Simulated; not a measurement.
CdI₂:
```cif
data_CdI2
_chemical_formula_sum 'Cd1 I2'
_space_group_name_H-M_alt 'P 1'
_space_group_IT_number 1
_cell_length_a 4.24247
_cell_length_b 4.24247
_cell_length_c 6.82394
_cell_angle_alpha 90.000
_cell_angle_beta 90.000
_cell_angle_gamma 120.000
loop_
_space_group_symop_operation_xyz
  'x, y, z'
loop_
_atom_site_label
_atom_site_type_symbol
_atom_site_fract_x
_atom_site_fract_y
_atom_site_fract_z
_atom_site_occupancy
Cd1 Cd 0.00000 0.00000 0.00000 1
I1 I 0.33333 0.66667 0.25348 1
I2 I 0.66667 0.33333 0.74652 1
```

Relaxed with PBE+D3(BJ).

Question: Decompose the optical modes at the zone centre into irreducible representations, and say which are infrared and Raman allowed.

Answer: Point group -3m: Γ_opt = A1g + A2u + Eg + Eu. Infrared: A2u, Eu. Raman: A1g, Eg.

Question: Assign frequencies (DFPT, plane-wave PAW PBE+D3(BJ); without the LO–TO term).

Answer: Eg 56, Eu 83, A1g 109, A2u 132 cm⁻¹.

Space group P-3m1 (CdI2 type). The PBE+D3(BJ) relaxation kept the symmetry of its start; phonons on a q-mesh show no instability. Scalar-relativistic: spin–orbit coupling is off unless named, which matters more the heavier the elements.

Potentials: the later of the program's two PAW sets.
